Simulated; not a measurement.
A cold calorimeter or bolometer resolves small energies when its absorber holds little heat, and in an insulator that falls as (T/Θ)³.

The reference row is Si. A cube of 10 mm edge at 2 K; all rows have a gap at this level.

Methods, by column: Debye temperature: r²SCAN, elastic tensor, Hill average; volume per atom, density: r²SCAN, relaxed cell.

Model phases, started by placing the elements on a structure type or from a typed cell, with no claim that they are known: Ga2O3 (bixbyite); 4H-ZnO. Runs started from generated or typed cells of the structure named: Si; SnO2. Over 15 meV/atom above the lowest phase of their formula at hand: Ga2O3 (bixbyite) (34 meV/atom, r²SCAN). Spin–orbit coupling is left out unless named.

Model: C per volume = 1944 J/(K·mol)(T/Θ)³/(0.6022 V) = 3228 (T/Θ)³/V; thermodynamic noise = √(k_B T² C_total); relative noise = noise/noise_ref.

| crystal | Debye temperature (K) | V (Å³/atom) | density (g/cm³) | C (J/K per cm³) | noise (eV) | noise (relative) |
|---|---|---|---|---|---|---|
| MgF2 (rutile) | 622 | 10.85 | 3.18 | 9.891e-6 | 145900 | 1.49 |
| MgH2 (rutile) | 779 | 10.04 | 1.45 | 5.441e-6 | 108200 | 1.10 |
| ZnF2 (rutile) | 409 | 11.53 | 4.96 | (withheld) | (withheld) | (withheld) |
| CdIn2O4 (spinel) | 365 | 13.91 | 6.93 | 3.818e-5 | 286600 | 2.9 |
| Si (diamond type), reference | 659 | 20.17 | 2.31 | 4.474e-6 | 98120 | 1.00 |
| SnO2 (rutile) | 547 | 12.09 | 6.90 | (withheld) | (withheld) | (withheld) |
| Ga2O3 (bixbyite) | 604 | 9.94 | 6.26 | 1.179e-5 | 159300 | 1.62 |
| 4H-ZnO | 398 | 11.80 | 5.73 | 3.471e-5 | 273300 | 2.8 |

Some entries are withheld; supply them.


- SnO2: C = 3228 × (2/547)³/12.09 = 1.305e-5 J/K per cm³; noise: 2 × √(1.3806×10⁻²³ × 1.305e-5 × 1.00)/1.602×10⁻¹⁹ = 167600 eV; relative noise: 167600/98120 = 1.71.
- ZnF2: C = 3228 × (2/409)³/11.53 = 3.274e-5 J/K per cm³; noise: 2 × √(1.3806×10⁻²³ × 3.274e-5 × 1.00)/1.602×10⁻¹⁹ = 265400 eV; relative noise: 265400/98120 = 2.7.

Ranking by relative noise, lowest first: Si (1.00 ± 0.060), MgH2 (1.10 ± 0.066), MgF2 (1.49 ± 0.090) ≈ Ga2O3 (bixbyite) (1.62 ± 0.098) ≈ SnO2 (1.71 ± 0.10), ZnF2 (2.7 ± 0.16) ≈ 4H-ZnO (2.8 ± 0.17) ≈ CdIn2O4 (2.9 ± 0.18). The ± follows from allowances picked for this note (Debye temperature 4 %, volume per atom 1 %), carried to first order and added in quadrature, each row's own inputs moving alone; ≈ joins neighbours closer than their two ± added in quadrature. At the edge of that rule, so that a last digit could turn the call: MgF2 and Ga2O3 (bixbyite). 0 of the 7 others clearly beat the reference on this figure.

Θ comes from averaged elastic constants. Free carriers, two-level defects, nuclear spins and metal films add heat capacity that the Debye law lacks. Where several phases of a formula are at hand, those over 0.1 eV/atom above the lowest were not drawn (by r²SCAN where it compared them, else by the largest value; a layered or molecular lowest phase counts only with a dispersion term); other phases could lie lower still. The rows are a sample and no shortlist: familiar crystals first, some related and some not, whatever their agreement with measurement; tables with many equal figures were not kept. Limits of the draw: gap over 1 eV but for Si, Ge and GaAs, no magnets; for moduli and speeds, an anisotropy index under 2.5, no layered crystals; no unfamiliar magnets, and cubic perovskites only if shown or known to be stable. As a rule kept out of such tables: 4f compounds, open-shell compounds run without a Hubbard term, cells found unstable in the tests at hand, cells close to a higher symmetry, and runs set to a pressure or over 12 % in volume from the crystal's fullest run.
